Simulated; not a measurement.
Data:

SnS:
```
SnS
1.0
    2.00186    -5.58836     0.00000
    2.00186     5.58836     0.00000
    0.00000     0.00000     4.00393
Sn S
2 2
Direct
  0.87741   0.12259   0.25000
  0.12259   0.87741   0.75000
  0.64701   0.35299   0.25000
  0.35299   0.64701   0.75000
```

This is the LDA-relaxed structure.

Problem. All from LDA in a plane-wave PAW code, unless another level is named. Estimate the electronic character.

Solution. no gap, with almost no states at the Fermi level (zero-gap or semimetallic).

Problem. And the formation energy from the elements (no fitted shifts)?

Solution. -0.49 eV/atom.

Space group Cmcm. The first step of the workflow began from a Materials Project structure, measured or hypothetical; the Crystallography Open Database files this formula in space group No. 63, but the cells were not matched. It is not the phase usual at ambient conditions (space group No. 62). Symmetry was held in the LDA relaxation; whether a distortion lowers the energy is not shown. A crystal of weakly bound layers computed without a dispersion correction: the cell and the soft elastic constants depend strongly on that. The references are the lowest solids computed at this level, not always the standard phases. Scalar-relativistic: spin–orbit coupling is off unless named, which matters more the heavier the elements.

Potentials: the later of the program's two PAW sets.
